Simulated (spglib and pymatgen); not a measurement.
Space group R-3, hexagonal axes (No. 148); a = b = 11.3106 Å, c = 4.8395 Å, α = β = 90.00°, γ = 120.00°

```tsv
atom	site	symmetry	x	y	z
Se	18f	1	0.0401	0.2035	0.1107
```

Compute the powder pattern for Cu Kα radiation (λ = 1.54184 Å).

Simulated powder pattern, Cu Kα, λ = 1.54184 Å (kinematic, ideal powder, no thermal factors, no anomalous dispersion; the 30 strongest lines at most, above 1 %, up to 2θ = 90°):

```tsv
2θ (°)	d (Å)	I/Imax (%)	hkl
20.47	4.339	67	(1 0 -1 1)
27.31	3.265	22	(3 0 -3 0)
30.40	2.941	100	(2 1 -3 1)+(3 -1 -2 1)
31.64	2.828	16	(2 2 -4 0)
41.63	2.169	4.9	(2 0 -2 2)
42.28	2.138	31	(1 4 -5 0)+(4 1 -5 0)
44.45	2.038	12	(3 2 -5 1)+(5 -2 -3 1)
44.74	2.026	30	(3 -2 -1 2)+(1 2 -3 2)
50.24	1.816	5.8	(0 5 -5 1)
50.51	1.807	21	(3 1 -4 2)+(4 -1 -3 2)
52.96	1.729	22	(6 -4 -2 1)+(2 4 -6 1)
53.22	1.721	3.0	(0 4 -4 2)
55.58	1.653	14	(6 -1 -5 1)+(5 1 -6 1)
56.36	1.633	3.9	(6 0 -6 0)
58.88	1.569	11	(2 5 -7 0)+(5 2 -7 0)
59.60	1.551	3.0	(1 1 -2 3)+(2 -1 -1 3)
63.25	1.470	3.7	(4 2 -6 2)+(6 -2 -4 2)
64.42	1.446	5.9	(0 3 -3 3)+(3 0 -3 3)
65.38	1.427	4.0	(1 6 -7 1)+(7 -6 -1 1)
65.61	1.423	3.4	(6 -5 -1 2)+(1 5 -6 2)
66.76	1.401	11	(4 -2 -2 3)+(2 2 -4 3)
69.99	1.344	8.7	(8 -5 -3 1)+(3 5 -8 1)
70.21	1.341	7.6	(7 -4 -3 2)+(3 4 -7 2)
73.56	1.288	3.0	(1 4 -5 3)+(5 -1 -4 3)
79.05	1.211	5.3	(5 3 -8 2)+(0 7 -7 2)
86.55	1.125	9.0	(5 2 -7 3)+(7 -5 -2 3)
87.43	1.116	4.9	(8 1 -9 1)+(9 -1 -8 1)
87.63	1.113	3.4	(4 5 -9 2)+(9 -5 -4 2)
89.56	1.094	6.2	(4 6 -10 1)+(10 -6 -4 1)
89.76	1.093	5.6	(8 0 -8 2)
```

The structure is the DFT-relaxed one (GGA, GGA+U or r2SCAN) of Materials Project entry mp-147. By spglib and pymatgen, symprec 0.01 Å.
